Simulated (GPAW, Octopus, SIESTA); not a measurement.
MgO2: programs and potentials compared

```
Mg O
1.0
     1.60476    0.92651    3.49398
    -1.60476    0.92651    3.49398
     0.00000   -1.85302    3.49398
Mg O
1 2
Direct
  0.00000 0.00000 0.00000
  0.57121 0.57121 0.57121
  0.42879 0.42879 0.42879
```

The cell comes from a database or a generator and needn't be the stable form of this composition.

Alike in all runs: task single point; functional PBEsol; k mesh 10 × 10 × 10; occupations fermi-dirac, width 0.05 eV; no spin polarisation; no spin-orbit coupling. Pressure is positive in compression and, in plane waves, holds the error of the finite cutoff.

```
                                                                                      program and potentials  plane-wave cutoff (eV)         notes  pressure (GPa)  largest force (eV/Å)
                                                           GPAW, PAW data sets generated for this functional                     800             -           -4.52                 0.326
SIESTA, files PseudoDojo sr-pbesol-0.4.1-standard, DZP (energy shift 0.003 Ry; two zetas on semicore shells)                       -  atomic basis           -1.96                 0.104
                                                         Octopus, pseudodojo_pbesol (PseudoDojo 0.4, PBEsol)                       -             -               -                 0.279
```

Force on atom 2 (O), eV/Å:

```tsv
program and potentials	x	y	z
GPAW, PAW data sets generated for this functional	0.000	0.000	-0.326
SIESTA, files PseudoDojo sr-pbesol-0.4.1-standard, DZP (energy shift 0.003 Ry; two zetas on semicore shells)	0.000	0.000	-0.104
Octopus, pseudodojo_pbesol (PseudoDojo 0.4, PBEsol)	0.000	0.000	-0.279
```

The pressure spans -4.52 (GPAW, PAW data sets generated for this functional) to -1.96 GPa (SIESTA, files PseudoDojo sr-pbesol-0.4.1-standard, DZP (energy shift 0.003 Ry; two zetas on semicore shells)). Rows in atomic bases carry the error of their basis and grid, which can be large.

The functional is the same throughout but for its coding, so the spread measures potentials, basis and numerics; runs on potential files found faulty are left out.

Wall-clock times with 3 atoms in the input: PBEsol single point in GPAW, 82 s on one thread of Arm Neoverse V2. The times give a sense of scale. The hosts were shared, so the times are rough.
